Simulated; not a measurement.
Which starts lead to the lowest Be6S cell?

Level of theory: DFT PBE, scalar-relativistic, plane waves, PAW. The screen uses 420 eV, coarse Γ-centred meshes (up to 0.6 Å⁻¹ on the start cell), Gaussian smearing of 0.2 eV, tolerances of 0.08 eV/Å and 0.8 GPa and 16 steps at most, with the symmetry of each start kept. No spin polarisation. Energies are free energies per atom, good to about 0.1 eV/atom between metallic cells, end volumes are rough, and groups of ends are read at 0.1 Å.

The candidates are structure types from databases with the species swapped, cells proposed by chemical analogy and random cells on Wyckoff sites, with guessed sizes.

| # | made from | sites | V start (Å³/atom) |
| --- | --- | --- | --- |
| 1 | proposed by analogy (P31m) | Be 1a, 3c, 2b; S 1a | 9.7 |
| 2 | random sites (P6/mmm) | Be 3f, 3g; S 1b | 9.6 |
| 3 | random sites (R-3m) | Be 18h; S 3a | 10.4 |
| 4 | random sites (Im-3m) | Be 12d; S 2a | 10.6 |
| 5 | random sites (Pm-3m) | Be 3d, 3c; S 1a | 10.3 |
| 6 | random sites (P4/mmm) | Be 1c, 4i, 1a; S 1b | 11.1 |
| 7 | random sites (Fmm2) | Be 8c, 8b, 8c; S 4a | 10.6 |
| 8 | random sites (R-3m) | Be 18g; S 3b | 10.6 |
| 9 | random sites (P4mm) | Be 4e, 1b, 1b; S 1a | 11.2 |
| 10 | TcF6 cell (I4/mmm) | Be 8i, 4e; S 2a | 12.8 |
| 11 | proposed by analogy (P-31m) | Be 6k; S 1a | 9.2 |
| 12 | random sites (Fm-3m) | Be 24e; S 4b | 10.1 |
| 13 | proposed by analogy (Pm-3m) | Be 6f; S 1a | 11.4 |
| 14 | Ti6O cell (P-31m) | Be 6k; S 1a | 10.8 |
| 15 | proposed by analogy (P4/mmm) | Be 4i, 1b, 1d; S 1a | 9.2 |
| 16 | proposed by analogy (I4/mmm) | Be 8g, 4e; S 2a | 9.2 |
| 17 | random sites (F-43m) | Be 16e, 4b, 4c; S 4d | 11.1 |
| 18 | TeF6 cell (R-3) | Be 18f; S 3a | 9.2 |
| 19 | random sites (Immm) | Be 4j, 8n; S 2c | 10.0 |
| 20 | random sites (Fm-3m) | Be 24e; S 4a | 10.7 |
| 21 | random sites (P4/mmm) | Be 4o, 2f; S 1a | 10.2 |
| 22 | random sites (Cmm2) | Be 2b, 8f, 2a; S 2a | 11.3 |
| 23 | random sites (P6/mmm) | Be 6j; S 1a | 11.5 |
| 24 | GdB6 cell (Pm-3m) | Be 6f; S 1a | 9.0 |

Question: What does the screen give?

Answer: The lowest end has space group I4/mmm (No. 139) and 9.7 Å³/atom; only candidate 16 reaches it. The lowest start before relaxing, candidate 6, ends close behind. 3 other ends lie within 0.1 eV/atom of it, so the top isn't resolved yet.

```tsv
#	E start (eV/atom)	E end (eV/atom)	end group	V end (Å³/atom)	finished	same end as
16	0.22	0.00	I4/mmm	9.7	yes	-
1	0.22	0.01	P31m	11.3	yes	-
15	0.23	0.03	P4/mmm	9.7	yes	-
6	0.20	0.03	P4/mmm	9.8	yes	15
11	0.25	0.08	P-31m	10.3	yes	-
14	0.75	0.09	P-31m	10.3	yes	11
18	2.17	0.11	R-3	10.4	yes	-
22	2.74	0.33	Cmm2	13.7	stopped early	-
19	0.88	0.38	Immm	10.4	yes	-
7	1.50	0.39	Fmmm	10.3	yes	-
3	1.63	0.49	R-3m	10.3	yes	-
20	0.93	0.51	Fm-3m	13.4	yes	-
12	1.68	0.51	Fm-3m	13.4	yes	20
2	0.76	0.61	P6/mmm	12.3	yes	-
17	0.91	0.65	F-43m	13.7	yes	-
9	2.10	0.76	P4mm	13.7	yes	-
8	4.15	0.76	R-3m	11.9	stopped early	-
23	6.58	0.81	P6/mmm	11.8	stopped early	-
21	1.41	0.92	P4/mmm	13.3	yes	-
5	1.01	0.92	Pm-3m	12.4	yes	-
10	2.20	1.10	Im-3m	14.6	yes	-
4	1.59	1.39	Im-3m	14.1	yes	-
24	2.92	1.50	Pm-3m	18.4	yes	-
13	2.15	1.50	Pm-3m	18.2	yes	24
```

Energies count from the lowest end; groups are read at 0.1 Å. Cells stopped early, at the step cap or the time limit, are upper bounds. Ends are matched loosely, so a merged end can be a slightly distorted copy, and ends listed apart can be strained forms of one structure.

The runs shown took about 13 CPU minutes on Intel(R) Xeon(R) Processor @ 2.50GHz (Skylake/Cascade Lake), a shared host. Some candidate types were left out of the draw beforehand, so a known form may be missing.
